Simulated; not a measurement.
```yaml
crystal:
  lattice:
    - [4.9098474783, 0.0, 0.0]
    - [0.0, 4.9098474783, 0.0]
    - [0.0, 0.0, 4.9098474783]
  atoms:
    - { symbol: Ac, position: [0.0, 0.0, 0.0] }
    - { symbol: Hg, position: [0.0, 0.5, 0.5] }
    - { symbol: Hg, position: [0.5, 0.5, 0.0] }
    - { symbol: Hg, position: [0.5, 0.0, 0.5] }
basis:
  ecutwfc: 600
  ecutrho_ratio: 5
kpoints:
  mp_grid: { grid: [8, 8, 8] }
hamiltonian:
  xc: pbesol
scf:
  occupations: { method: gaussian, width: 0.05 }
output:
  forces: true
  stress: true
  eigenvalues: true
```

Problem. What does this input ask for?

Solution. It asks for a single-point calculation of AcHg3 with PBEsol (scalar-relativistic), a cutoff of 600 eV (density cutoff 5 times that), a Γ-centred 8×8×8 mesh and Gaussian smearing of 0.05 eV, without spin polarisation. Forces, stress and eigenvalues are wanted.

Problem. How large is the problem?

Solution. 81 valence electrons, 3911 plane waves at Γ, 48 symmetry operations and 35 irreducible k-points; it took 10 SCF iterations in all.

The cell came from substitution into a structure type; no database entry of this phase was matched, which doesn't show that none exists.

The PBEsol single point behind this (4 atoms in its input) took 9 s (wall time) on 4 threads (processor not recorded). The program was a development build.
